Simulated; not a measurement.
AlCr2C:
Space group P6₃/mmc (No. 194); a = b = 2.8125 Å, c = 12.5949 Å, α = β = 90.00°, γ = 120.00°

| atom | site | symmetry | x | y | z |
|---|---|---|---|---|---|
| Al | 2d | -6m2 | 0.6667 | 0.3333 | 0.2500 |
| Cr | 4f | 3m. | 0.3333 | 0.6667 | 0.0843 |
| C | 2a | -3m. | 0.0000 | 0.0000 | 0.0000 |

Relaxed with PBEsol.

**Question.** Decompose the optical modes at the zone centre into irreducible representations, and say which are infrared and Raman allowed.

**Answer.** Point group 6/mmm: Γ_opt = A1g + 2A2u + 2B1g + 2B2u + E1g + 2E1u + 2E2g + 2E2u. Infrared: A2u, E1u. Raman: A1g, E1g, E2g.

**Question.** Assign frequencies (DFPT, DFT-PBEsol with PAW potentials).

**Answer.** E2u 100, E2g 163, B2u 168, E1u 191, B1g 269, E1g 270, E2g 276, A2u 350, A1g 364, B1g 389, E1u 696, B2u 697, A2u 698, E2u 698 cm⁻¹.

Subscripts of B labels follow the axes of the standard setting.

Space group P6_3/mmc. Symmetry was held in the PBEsol relaxation. No spin polarisation was allowed. As this level gives no gap, phonon frequencies hold no LO–TO term and depend on the k-mesh and smearing (Fermi–Dirac, 0.1 eV here).

Potentials: the earlier of the program's two PAW sets. The files were generated under PBE; for other functionals the program regenerates the frozen cores, and for LDA and PBEsol the local potential too.
